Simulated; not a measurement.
ZnO:
```
CELL_PARAMETERS angstrom
      3.18716     0.00000     0.00000
     -1.59358     2.76016     0.00000
      0.00000     0.00000     5.15318
ATOMIC_POSITIONS crystal
  Zn 0.66667 0.33333 0.50097
  Zn 0.33333 0.66667 0.00097
  O  0.66667 0.33333 0.87934
  O  0.33333 0.66667 0.37934
```

Cartesian axes are those of the cell as given.

Task: Give the high-frequency dielectric tensor and the Born effective charge tensors of the independent atoms from DFPT, DFT-LDA with PAW potentials.

Result: 
ε∞:
```
5.07  0.00  0.00
0.00  5.07  0.00
0.00  0.00  5.12
```
Z* of atom 1 (Zn), rows: field, columns: displacement, in e:
```
2.08  0.00  0.00
0.00  2.08  0.00
0.00  0.00  2.14
```
Z* of atom 3 (O), rows: field, columns: displacement, in e:
```
-2.08   0.00   0.00
 0.00  -2.08   0.00
 0.00   0.00  -2.14
```

Space group P6_3mc (wurtzite). The LDA relaxation kept the symmetry of its start.

Potentials: the earlier of the program's two PAW sets. The files were generated under PBE; for other functionals the program regenerates the frozen cores, and for LDA and PBEsol the local potential too.
